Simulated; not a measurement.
## Sn₂Bi₂Te and its competing phases

All numbers below come from an electronic-structure code, DFT PBE, scalar-relativistic, plane waves, PAW. All cells share a 420 eV cutoff and Γ-centred k meshes spaced at most about 0.3 Å⁻¹ (about 0.25 or finer for metals, 2π included). No spin polarisation.

Energies over the elements count from the elements' standard structures at the same level, with no fitted energy shifts. The references include grey tin.

These are static total energies at zero pressure. These runs have no spin–orbit coupling, which can matter for Bi and Te. The reference form of Te is held partly by dispersion forces, which this level lacks.

The competitors are the elements and 14 reference phases of this chemical system (from databases or known types, among them Bi2Te, Bi2Te3, Bi4Te3, Bi8Te9, BiTe, BiTe3, Sn3Bi, Sn3Te), relaxed at the same level; other known phases may be missing.

The candidate was reached from: TbAl2Ge2 type (P-3m1).

```yaml
crystal:
  lattice:
    - [4.36169, 0.00000, 0.00000]
    - [-2.18084, 3.77733, 0.00000]
    - [0.00000, 0.00000, 10.01464]
  atoms:
    - { symbol: Sn, position: [0.33333, 0.66667, 0.19562] }
    - { symbol: Sn, position: [0.66667, 0.33333, 0.80438] }
    - { symbol: Bi, position: [0.33333, 0.66667, 0.60337] }
    - { symbol: Bi, position: [0.66667, 0.33333, 0.39663] }
    - { symbol: Te, position: [0.00000, 0.00000, 0.00000] }
```

The lowest competing mixture at this composition:

```json
{"phase": "Sn", "space group": "-", "source": "element", "share of atoms": "0.2000", "ΔE_f (eV/atom)": "0.000"}
{"phase": "Bi", "space group": "-", "source": "element", "share of atoms": "0.4000", "ΔE_f (eV/atom)": "-0.0015"}
{"phase": "SnTe", "space group": "Fm-3m (No. 225)", "source": "Materials Project", "share of atoms": "0.4000", "ΔE_f (eV/atom)": "-0.288"}
```

The lowest database cell of Bi (-0.0015) lies slightly below the reference, hence the non-zero entry.

**Question.** What are the hull's energy here, the candidate's formation energy and its margin?

**Answer.** The hull lies at -0.116 eV/atom, the weighted sum of the last column. The candidate has -0.001 eV/atom, which is 115 meV/atom above it. The candidate matches no cell in the subsets of the Crystallography Open Database and the Materials Project at hand. It is metastable at best. Checks: phonons real on a 2×2×1 q mesh, imaginary between its points (to 35i cm⁻¹, which can come from the interpolation).
